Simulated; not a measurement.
LiC in space group Immm (No. 71; Li on 4j, C on 4g) at seven volumes, PBEsol (plane waves, PAW), shape and atoms relaxed at each. One row is withheld.

```csv
V (Å³/atom),P (GPa),gap on the k-mesh (eV)
10.360,4.74,2.98
10.701,2.92,3.05
11.043,1.36,3.12
11.384,0.00,3.18
11.726,-1.17,3.23
12.068,-2.18,3.29
12.409,?,?
```

### Question
Fit the shown pressures and predict the withheld one.

### Answer
Third-order Birch–Murnaghan: P = (3/2)B₀(x^(7/2) − x^(5/2))[1 + (3/4)(B′ − 4)(x − 1)] with x = (V₀/V)^(2/3). Least squares on the six rows gives V₀ = 11.385 Å³/atom, B₀ = 41.88 GPa, B′ = 3.86. At V = 12.409, x = 0.9442 and P = -3.05 GPa. The run itself gave -3.06 GPa.

### Question
Do the same for the gap.

### Answer
A parabola in y = ln(V/V₀) gives E_g = 3.18 + (2.0)y + (-2)y² eV; at y = 0.0861 that is 3.34 eV. The run gave 3.34 eV.

The first step of the workflow began from a Materials Project structure, measured or hypothetical; the Crystallography Open Database files this formula in space group No. 71, but the cells were not matched. Its standing as an ambient phase is unchecked. The PBEsol relaxation kept the symmetry of its start; whether a distortion lowers the energy is not shown.

Potentials: the later of the program's two PAW sets.
